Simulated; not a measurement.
SiGeBN in space group R3m (No. 160; B on 3a, N on 3a, Ge on 3a, Si on 3a), r²SCAN+D4 in a plane-wave PAW code, all energies at zero smearing, with the estimated change up to a 700 eV cutoff added, with one set of potentials and settings (totals compare only within such a set). Cell of 4 atoms (1 B, 1 N, 1 Ge, 1 Si): -5482.958 eV.

```tsv
element	reference phase	E (eV/atom)
B	R-3m, 12 atoms in the cell	-156.6449
N	Pa-3, 8 atoms in the cell	-384.8579
Ge	Fd-3m, 2 atoms in the cell	-4303.0261
Si	Fd-3m, 2 atoms in the cell	-639.1854
```

Formation energy per atom, worked out: (-5482.958 − 1×(-156.6449) − 1×(-384.8579) − 1×(-4303.0261) − 1×(-639.1854))/4 = 0.189 eV/atom (18 kJ per mol of atoms), at 0 K, without zero-point energy or fitted corrections.

The start of the workflow was typed in or built on a structure type; neither database checked (COD, Materials Project) lists it. Whether it is the stable phase at ambient conditions was not checked. The cell was relaxed with r²SCAN+D4 under the symmetry of its start; its stability against distortions is not shown here. Its formation energy is positive at this level, so the cell may be metastable or incomplete. The references are the lowest solids computed at this level, not always the standard phases (solids in place of the gases).

Potentials: the earlier of the program's two PAW sets. The files were generated under PBE; for other functionals the program regenerates the frozen cores, and for LDA and PBEsol the local potential too.
